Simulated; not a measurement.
# SiGe: a sublattice moved along a line

Method: DFT r2SCAN, scalar-relativistic, plane waves, PAW. The runs took a 500 eV cutoff, a Γ-centred 12×12×4 mesh and Gaussian smearing (0.05 eV). No spin polarisation. Energies are free energies at this smearing, counted from the undisturbed cell; pressure is positive in compression.

The starting cell (as given, not relaxed at this level; it stands at 0.0 GPa, and it needn't be the usual structure):

```xyz
4
Lattice="3.9045 0.0000 0.0000 -1.9522 3.3814 0.0000 0.0000 0.0000 6.4508" Properties=species:S:1:pos:R:3 pbc="T T T"
Si    1.9522    1.1271    5.6419
Si    0.0000    2.2542    2.4165
Ge    1.9522    1.1271    3.2279
Ge    0.0000    2.2542    0.0025
```

Every Si atom is moved by x along the Cartesian unit vector (0.577, 0.577, 0.577); the cell and all other atoms stay fixed.

```csv
x (Å),ΔE (meV/cell)
-0.3000,972.1
-0.1500,264.0
0.0000,0.0
0.2250,697.1
```

Q: Predict the force along x on the moved atoms (eV/Å) at each point.

A:
```tsv
x (Å)	force along x on the moved atoms (eV/Å)
-0.3000	5.86
-0.1500	3.41
0.0000	-0.02
0.2250	-6.35
```

Cost: 4 of the runs behind this (r2SCAN single point; inputs of 4 atoms) needed 19 to 71 s of wall time each, on 1 to 2 threads of Intel Xeon 6975P-C (Granite Rapids) or Intel Xeon at 2.5 GHz (Skylake/Cascade Lake). The hosts were shared, and the program was a development build.
